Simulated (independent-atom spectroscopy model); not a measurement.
**X-ray reflectivity of ZnO / Nb / SrTiO₃**

Calculated: specular X-ray reflectivity by Parratt recursion with Névot-Croce roughness and Henke factors; no beam divergence or background; θ is the grazing angle of incidence, not 2θ. Photon energy 8047.8 eV; layers from the top.

```tsv
layer	density (g/cm³)	thickness (nm)	roughness of its top (nm)
ZnO	5.58	18.3	0.31
Nb	7.38	48.8	0.85
SrTiO₃	5.12	substrate	0.55
```

```
θ (°)  log₁₀ R
 0.06     0.00
 0.07     0.00
 0.08     0.00
 0.09    -0.01
  0.1    -0.01
 0.11    -0.01
 0.12    -0.01
 0.13    -0.01
 0.14    -0.01
 0.15    -0.01
 0.16    -0.01
 0.17    -0.01
 0.18    -0.01
 0.19    -0.01
  0.2    -0.01
 0.21    -0.01
 0.22    -0.02
 0.23    -0.02
 0.24    -0.02
 0.25    -0.02
 0.26    -0.02
 0.27    -0.03
 0.28    -0.03
 0.29    -0.03
  0.3    -0.04
 0.31    -0.05
 0.32    -0.07
 0.33    -0.10
 0.34    -0.17
 0.35    -0.42
 0.36    -1.39
 0.37    -0.94
 0.38    -0.76
 0.39    -0.69
  0.4    -0.75
 0.41    -0.92
 0.42    -0.94
 0.43    -0.99
 0.44    -1.25
 0.45    -1.56
 0.46    -1.57
 0.47    -1.64
 0.48    -2.05
 0.49    -2.47
  0.5    -2.02
 0.51    -1.86
 0.52    -1.99
 0.53    -2.13
 0.54    -1.92
 0.55    -1.72
```

The reflectivity stays below one half from 0.35° on. Away from its ends the grid shows 3 minima deeper than 0.02 in log₁₀ R, and log₁₀ R is -1.7 at 0.55°.
